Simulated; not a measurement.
A plane-wave DFT run (scalar-relativistic PAW potentials unless the input names others): input and command.

```yaml
crystal:
  lattice:
    - [5.6251578696, -1.7032909764, 0.220007739]
    - [5.6251578696, 1.7032909764, 0.220007739]
    - [-1.9904694821, 0.0, 6.7241702657]
  atoms:
    - { symbol: Li, position: [-0.0016537047, -0.0016537047, 0.7297157686] }
    - { symbol: Li, position: [0.6649888205, 0.6649888205, 0.5908720348] }
    - { symbol: Li, position: [0.3350111795, 0.3350111795, 0.4091279652] }
    - { symbol: Li, position: [1.0016537047, 1.0016537047, 0.2702842314] }
    - { symbol: Mg, position: [0.6555069113, 0.6555069113, 0.0789864683] }
    - { symbol: Mg, position: [0.3444930887, 0.3444930887, 0.9210135317] }
basis:
  ecutwfc: 420
kpoints:
  mp_grid: { grid: [12, 12, 6] }
hamiltonian:
  xc: pbesol
scf:
  occupations: { method: fermi_dirac, width: 1.0 }
  max_iter: 75
output:
  forces: true
  eigenvalues: true
  stress: true
```

```bash
dft run input.yaml --threads 1 --pin off --max-ram 1331MiB --backend cpu --events-out ev --progress --plain --runs-dir out
```

Abridged log:
```
Basis set: ecut = 420 eV, 2537 PW (Γ), exchange–correlation on 80×80×96 points (8 copies of the dense FFT grid, shifted against one another)
Bands: 37, of which v1, the nominal top of the filled ones, is band 16 counted from 1 (15 counted from 0)
Symmetry: 4 space group operations
k-points: 242 of 864
SCF iter   1: F=—  HF=-4640.100119 eV  |F-HF|=—  |Δ(HF+E_count)|=         —  Δρ=2.12e-3  dr2=8.93e-3  ethr=1.77e-3  ⟨swp⟩=7.5  Hψ=42629  notcnv=0
SCF iter   2: F=—  HF=-4640.095833 eV  |F-HF|=—  |Δ(HF+E_count)|=   4.29e-3  Δρ=1.16e-3  dr2=3.90e-3  ethr=2.79e-5  ⟨swp⟩=1.2  Hψ=11363  notcnv=0
SCF iter   3: F=—  HF=-4640.094694 eV  |F-HF|=—  |Δ(HF+E_count)|=   1.14e-3  Δρ=3.45e-4  dr2=5.27e-4  ethr=1.22e-5  ⟨swp⟩=1.9  Hψ=10485  notcnv=0
SCF iter   4: F=—  HF=-4640.094595 eV  |F-HF|=—  |Δ(HF+E_count)|=   9.90e-5  Δρ=1.55e-4  dr2=1.38e-5  ethr=1.65e-6  ⟨swp⟩=2.0  Hψ=15228  notcnv=0
SCF iter   5: F=—  HF=-4640.094597 eV  |F-HF|=—  |Δ(HF+E_count)|=   1.56e-6  Δρ=5.16e-5  dr2=3.32e-6  ethr=4.32e-8  ⟨swp⟩=2.0  Hψ=11911  notcnv=0
SCF iter   6: F=—  HF=-4640.094595 eV  |F-HF|=—  |Δ(HF+E_count)|=   1.70e-6  Δρ=1.14e-5  dr2=4.06e-7  ethr=1.04e-8  ⟨swp⟩=2.0  Hψ=11858  notcnv=0
SCF iter   7: F=-4640.094595 eV  HF=-4640.094595 eV  |F-HF|=6.10e-9  |Δ(HF+E_count)|=   1.08e-7  Δρ=1.57e-6  dr2=9.52e-9  ethr=3.13e-10  ⟨swp⟩=6.9  Hψ=30193  notcnv=0
SCF 1 converged in 7 iterations: F = -4640.094595 eV  dr2 = 9.52e-9
SCF converged after 7 iterations
Free energy (F): -4640.094595 eV
Harris-Foulkes:  -4640.094595 eV  (|F-HF|=6.10e-9)
Internal energy: -4632.807915 eV  (E = F + TS)
E sigma→0 (E₀):  -4636.451255 eV
Entropy (-TS):   -7.286680 eV (-1214.447 meV/atom)
Fermi energy:    2.391477 eV
--- Forces (eV/Å), atoms counted from 1 ---
  atom   1  Li     0.00313674     0.00000000     0.04863512
  atom   2  Li     0.16182890     0.00000000    -0.02294083
  atom   3  Li    -0.16182890     0.00000000     0.02294083
  atom   4  Li    -0.00313674     0.00000000    -0.04863512
  atom   5  Mg     0.01937286     0.00000000    -0.02153528
  atom   6  Mg    -0.01937286     0.00000000     0.02153528
--- Stress (GPa, compression-positive) ---
        1.636712       0.000000      -1.114832
        0.000000       1.107508       0.000000
       -1.114832       0.000000       0.036570
  P = ⅓ Tr σ = 0.9269 GPa (9.269 kbar)
```

Q: What should be changed?

A: The fault is a smearing of electronvolts (scf.occupations: {"method": "gaussian", "width": 0.1} → {"method": "fermi_dirac", "width": 1.0}, the first being the value of the sound run). Setting it back cures it. The run converged all the same, with an energy at zero smearing 38.06 meV/atom below the reference's, pressure 0.93 GPa, largest force 0.163 eV/Å, no gap on the mesh, so convergence alone doesn't show that an input is right. A reference run from the same start on usual settings converged with pressure -1.42 GPa, largest force 0.169 eV/Å, no gap on the mesh.

Run times: of two timed runs behind this (inputs of 6 atoms), the shorter took 22 s of wall time and the longer 26 s, on one thread (processor not recorded). Of these: PBEsol single point, 22 s. The program was a development build.
